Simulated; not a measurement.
**Question.** Ta$_{2}$Se in space group P4/nmm (No. 129; Ta on 2c, Ta on 2c, Se on 2c) is relaxed with r²SCAN in a plane-wave PAW code. What lattice parameters of the conventional cell result?

**Answer.** a = 3.377 Å, c = 10.250 Å.

**Question.** Give the free coordinates with the occupied sites.

**Answer.** In one choice of origin and axes:

| atom | site | symmetry | x | y | z |
|---|---|---|---|---|---|
| Ta | 2c | 4mm | 0.0000 | 0.5000 | 0.2331 |
| Ta | 2c | 4mm | 0.5000 | 0.0000 | 0.0744 |
| Se | 2c | 4mm | 0.5000 | 0.0000 | 0.3518 |

**Question.** Is it a metal or does it have a gap at this level?

**Answer.** No gap at this level.

The workflow started from a Materials Project entry (that database holds measured and hypothetical structures alike); the Crystallography Open Database files this formula in space group No. 129, but the cells were not matched. Whether it is the stable phase at ambient conditions was not checked. The cell was relaxed with r²SCAN under the symmetry of its start; its stability against distortions is not shown here. No spin polarisation was allowed. A crystal of weakly bound layers computed without a dispersion correction: the cell and the soft elastic constants depend strongly on that. Scalar-relativistic: spin–orbit coupling is off unless named, which matters more the heavier the elements.

Potentials: the later of the program's two PAW sets.
